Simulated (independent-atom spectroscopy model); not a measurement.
Calculated thin-foil intensities (RBEB ionisation, xraylib yields and rates) for an ideal detector. Only a fixed set of main lines is modelled (Kα, Kβ; from Sc Lℓ, Lη, Lα, Lβ1-4,6,15, Lγ1-3; from Gd Mα and Mβ, which are rough), and Siegbahn partners within 80 eV are merged at their weighted mean. Lines under 0.5 % are left out. Conditions: 200 keV beam, spectrum up to 20 keV.

Question: Which composition gives this spectrum?

```
energy (keV)  relative intensity
       0.556                 7.9
       0.568                 2.3
       0.637                59.2
       0.648                18.3
       0.720                 3.6
       0.957                 3.0
       0.984                 1.3
       1.098                58.3
       1.125                26.6
       1.193                 3.3
       1.348               100.0
       1.388                35.5
       1.740                26.1
       1.836                0.72
       5.895                93.7
       5.943                 3.8
       6.490                12.6
       6.716                87.7
       6.790                 1.0
       7.471                 7.4
       7.526                38.8
       7.635                0.88
       7.653                10.2
       7.910                14.9
       8.757                 6.8
       9.072                 4.3
       9.243                53.7
      10.263                 7.5
```

In this model the signal per atom, relative to the largest, is 0.937 for the peak at 5.895, 0.874 for the peak at 1.098, 1.00 for the peak at 1.348, 0.784 for the peak at 1.740.

A. Ho₂Mn₄Ga₄Si
B. Ho₃Mn₃Ga₂Si
C. Ho₂Mn₂Ga₂Si
D. Ho₂Mn₃Ga₂Si

Answer: B. Assignments: 0.556 Mn Lℓ, 0.568 Mn Lη, 0.637 Mn Lα1,2, 0.648 Mn Lβ1, 0.720 Mn Lβ3,4, 0.957 Ga Lℓ, 0.984 Ga Lη, 1.098 Ga Lα1,2, 1.125 Ga Lβ1, 1.193 Ga Lβ3,4, 1.348 Ho Mα1,2, 1.388 Ho Mβ, 1.740 Si Kα1,2, 1.836 Si Kβ1,3, 5.895 Mn Kα1,2, 5.943 Ho Lℓ, 6.490 Mn Kβ1,3, 6.716 Ho Lα1,2, 6.790 Ho Lη, 7.471 Ho Lβ4, 7.526 Ho Lβ1, 7.635 Ho Lβ6, 7.653 Ho Lβ3, 7.910 Ho Lβ2,15, 8.757 Ho Lγ1, 9.072 Ho Lγ2,3, 9.243 Ga Kα1,2, 10.263 Ga Kβ1,3. Intensity over signal per atom gives Mn 93.7/0.937 ≈ 100, Ga 58.3/0.874 ≈ 67, Ho 100.0/1.00 ≈ 100, Si 26.1/0.784 ≈ 33, in the ratio 3 : 2 : 3 : 1.
